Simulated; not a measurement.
Phonons of a relaxed structure of HfN by density-functional perturbation theory (low response-accuracy setting, no LO–TO term) at Γ and zone-boundary points with q components 0 or ½ of the primitive reciprocal vectors. All values below come from PBEsol (plane waves to 420 eV, PAW, scalar-relativistic). Γ-centred k-mesh 14×14×14, Fermi–Dirac smearing 0.05 eV. The values are rounded to 5 cm⁻¹; in metals and narrow-gap cells they move by 10 % and more with mesh and smearing.

```
HfN
1.0
    0.00000     2.25084     2.25084
    2.25084     0.00000     2.25084
    2.25084     2.25084     0.00000
N Hf
1 1
Direct
  0.00000   0.00000   0.00000
  0.50000   0.50000   0.50000
```

Space group Fm-3m (No. 225), rock salt type.

```csv
q,wavenumbers (cm⁻¹; i marks imaginary)
Γ,"0 (×3), 505 (×3)"
"L (½, 0, 0)","120 (×2), 140, 505, 530 (×2)"
"X (½, ½, 0)","145 (×2), 170, 480, 500 (×2)"
```

No instability shows at these points (nothing beyond 15i cm⁻¹, the threshold used here). Other wavevectors were not sampled, so this does not prove stability.

The run was not spin-polarised, which suits rock salt HfN, a non-magnetic metal. Its primitive cell holds an odd number of electrons, which in a metal means partly filled bands and not a magnetic moment.
